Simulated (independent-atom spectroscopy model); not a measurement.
X-ray reflectivity of ZrN / WSe₂ / HfN / SiO₂

Simulated: specular X-ray reflectivity by Parratt recursion with Névot-Croce roughness and Henke factors; no beam divergence or background; θ is the grazing angle of incidence, not 2θ. Photon energy 6930.3 eV; layers from the top.

| layer | density (g/cm³) | thickness (nm) | roughness of its top (nm) |
| --- | --- | --- | --- |
| ZrN | 6.78 | 10.2 | 0.93 |
| WSe₂ | 8.06 | 26 | 0.19 |
| HfN | 11.95 | 2.33 | 0.31 |
| SiO₂ | 2.2 | substrate | 0.16 |

(θ (°), log₁₀ R): (0.080, -0.01), (0.110, -0.02), (0.140, -0.02), (0.170, -0.03), (0.200, -0.03), (0.230, -0.04), (0.260, -0.05), (0.290, -0.06), (0.320, -0.07), (0.350, -0.09), (0.380, -0.12), (0.410, -0.22), (0.440, -0.66), (0.470, -0.83), (0.500, -1.77), (0.530, -1.07), (0.560, -1.55), (0.590, -1.89), (0.620, -1.29), (0.650, -1.63), (0.680, -3.50), (0.710, -1.70), (0.740, -1.63), (0.770, -2.31), (0.800, -2.62), (0.830, -1.92), (0.860, -2.01), (0.890, -2.72), (0.920, -2.54), (0.950, -2.12), (0.980, -2.24), (1.010, -2.89), (1.040, -2.75), (1.070, -2.33), (1.100, -2.38), (1.130, -2.86), (1.160, -3.06), (1.190, -2.63), (1.220, -2.59), (1.250, -2.89), (1.280, -3.17), (1.310, -2.92), (1.340, -2.84), (1.370, -3.05), (1.400, -3.31), (1.430, -3.13), (1.460, -3.02), (1.490, -3.18), (1.520, -3.52), (1.550, -3.46), (1.580, -3.26), (1.610, -3.30), (1.640, -3.56), (1.670, -3.76), (1.700, -3.61), (1.730, -3.56), (1.760, -3.70), (1.790, -3.87), (1.820, -3.86), (1.850, -3.85)

The reflectivity stays below one half from 0.44° on. Away from its ends the grid shows 11 minima deeper than 0.02 in log₁₀ R, and log₁₀ R is -3.8 at 1.85°.
